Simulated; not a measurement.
Q: ZnS in space group R3m (No. 160; Pearson symbol hR12) is relaxed with DFT-r²SCAN with PAW potentials. What lattice parameters of the conventional cell result?

A: a = 3.809 Å, c = 56.072 Å.

Q: Give the free coordinates with the occupied sites.

A: In one choice of origin and axes:

```tsv
atom	site	symmetry	x	y	z
Zn	3a	3m	0.0000	0.0000	0.4444
Zn	3a	3m	0.0000	0.0000	0.8333
Zn	3a	3m	0.0000	0.0000	0.6110
Zn	3a	3m	0.0000	0.0000	0.7221
Zn	3a	3m	0.0000	0.0000	0.9999
Zn	3a	3m	0.0000	0.0000	0.2222
S	3a	3m	0.0000	0.0000	0.4027
S	3a	3m	0.0000	0.0000	0.9582
S	3a	3m	0.0000	0.0000	0.5694
S	3a	3m	0.0000	0.0000	0.7917
S	3a	3m	0.0000	0.0000	0.6805
S	3a	3m	0.0000	0.0000	0.1805
```

Q: Is it a metal or does it have a gap at this level?

A: A gap of 2.73 eV, direct.

The workflow started from a Materials Project entry (that database holds measured and hypothetical structures alike); the Crystallography Open Database files this formula in space group No. 160, but the cells were not matched. It is not the phase usual at ambient conditions (space group No. 186, 216). The cell was relaxed with r²SCAN under the symmetry of its start; its stability against distortions is not shown here.

Potentials: the later of the program's two PAW sets.
